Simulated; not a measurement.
Y:
Space group Im-3m (No. 229); a = 3.9728 Å, b = 3.9728 Å, c = 3.9728 Å, α = 90.00°, β = 90.00°, γ = 90.00°

| atom | site | symmetry | x | y | z |
|---|---|---|---|---|---|
| Y | 2a | m-3m | 0.0000 | 0.0000 | 0.0000 |
(The calculation used a cell of 1 atom; values per cell refer to that cell.)

Relaxed with PBEsol in a plane-wave PAW code. Indices refer to the conventional cell of Im-3m, a = 3.9728 Å, b = 3.9728 Å, c = 3.9728 Å, α = 90.00°, β = 90.00°, γ = 90.00°.

### Question
Simulate the powder diffraction pattern (Fe Kα, λ = 1.93735 Å; lines above 1 %) up to 2θ = 90°.

### Answer
Simulated powder pattern, Fe Kα, λ = 1.93735 Å (kinematic, ideal powder, no thermal factors, no anomalous dispersion; the 30 strongest lines at most, above 1 %, up to 2θ = 90°):

| 2θ (°) | d (Å) | I/Imax (%) | hkl |
|---|---|---|---|
| 40.34 | 2.809 | 100 | (110) |
| 58.37 | 1.986 | 18 | (200) |
| 73.35 | 1.622 | 37 | (211) |
| 87.21 | 1.405 | 12 | (220) |

The start of the workflow was typed in or built on a structure type; neither database checked (COD, Materials Project) lists it. It is not the phase usual at ambient conditions (space group No. 194). Symmetry was held in the PBEsol relaxation. At this level the phase is dynamically unstable (imaginary phonons). The run is not spin-polarised.

Potentials: the earlier of the program's two PAW sets. The files were generated under PBE; for other functionals the program regenerates the frozen cores, and for LDA and PBEsol the local potential too.
